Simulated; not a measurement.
# Data sheet: Sn (DFT)

Sn:
```yaml
crystal:
  lattice:
    - [3.20789, 0.00000, 0.00000]
    - [-1.60394, 2.77811, 0.00000]
    - [0.00000, 0.00000, 3.01594]
  atoms:
    - { symbol: Sn, position: [0.00000, 0.00000, 0.00000] }
```

Space group P6/mmm (No. 191), simple hexagonal; conventional cell a = b = 3.208 Å, c = 3.016 Å, α = β = 90.00°, γ = 120.00°.

Method: the unnamed program at the PBEsol level (PAW). The cell and atoms are relaxed at this level. Other levels are named where they apply.

**Cell and energy**

| Property | Result |
|---|---|
| Volume per atom | 26.88 Å³ |
| Density | 7.33 g/cm³ |

**Electronic structure**

| Quantity | Result |
|---|---|
| Electronic character | metallic (no gap) |
| Density of states at the Fermi level | 0.49 states/eV per atom (mean over ±0.08 eV) |
| Gap with spin–orbit coupling | none (metallic) |

**Mechanics**

| Property | Result |
|---|---|
| Bulk modulus (Birch–Murnaghan fit) | 55.4 GPa |
| Pressure derivative B′ | 5.0 |
| Elastic constants (relaxed ions, GPa) | C11 = 95.3, C12 = 65.1, C13 = 7.7, C33 = 145, C44 = 20.9 |
| Mechanical stability | stable (all eigenvalues of C positive) |
| Hill bulk and shear moduli | 55.2 and 24.5 GPa |
| Young's modulus | 64.1 GPa |
| Poisson's ratio | 0.31 |
| Debye temperature from the elastic constants | 203 K |

The start of the workflow was typed in or built on a structure type; neither database checked (COD, Materials Project) lists it. It is not the phase usual at ambient conditions (space group No. 141). The PBEsol relaxation kept the symmetry of its start; whether a distortion lowers the energy is not shown. As this level gives no gap, shear constants depend on the k-mesh and smearing (Fermi–Dirac, 0.1 eV here). Axis ratios of metals converge slowly with the k-mesh, so a and c are less sure than the volume. Spin–orbit coupling is left out wherever it is not named.

Potentials: the earlier of the program's two PAW sets. The files were generated under PBE; for other functionals the program regenerates the frozen cores, and for LDA and PBEsol the local potential too.
